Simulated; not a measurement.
# In3GeO2: balancing the decomposition

Theory: DFT PBE, scalar-relativistic, plane waves, PAW. All cells share a 420 eV cutoff and Γ-centred k meshes spaced at most about 0.3 Å⁻¹ (about 0.25 or finer for metals, 2π included). No spin polarisation.

The zero of energy is the elements' standard structures at the same level (O₂ as a molecule); no fitted shifts are applied.

All energies are static (0 K, no zero-point motion). In In3GeO2 Cmmm an odd number of electrons in the primitive cell allows no gap without spin; a larger cell or a magnetic state could open one.

A trial structure of In3GeO2 (reached from: LaAl2Cu3 type (Cmmm); relaxed: space group Cmmm (No. 65), a = 5.693 Å, b = 14.132 Å, c = 3.097 Å) has a formation energy of -0.548 eV/atom. At its composition the lowest mixture among the elements and 5 reference phases computed alike (others may be missing) consists of these:

| phase | source | ΔE_f (eV/atom) |
| --- | --- | --- |
| In (solid) | element | -0.002 |
| Ge (solid) | element | -0.003 |
| In2O3 (Ia-3) | Materials Project | -1.556 |

The lowest database cells of In (-0.002) and Ge (-0.003) lie slightly below the reference, hence the non-zero entries.

Question: Write the balanced decomposition and find its energy per atom, per formula unit and per mole of formula units.

Answer: Balancing In, Ge and O gives 3 In3GeO2 → 5 In + 3 Ge + 2 In2O3. The left side holds 18 atoms, and the products take 5/18 (In), 3/18 (Ge) and 10/18 (In2O3) of them. The mixture therefore lies at 5/18 × (-0.002) + 3/18 × (-0.003) + 10/18 × (-1.556) = -0.866 eV/atom. The reaction energy is -0.866 − (-0.548) = -0.318 eV/atom. Times 6 atoms that is -1.908 eV per In3GeO2, and times 96.485 it is -184 kJ per mole of In3GeO2. Decomposition is downhill, so the trial structure is unstable against this mixture.
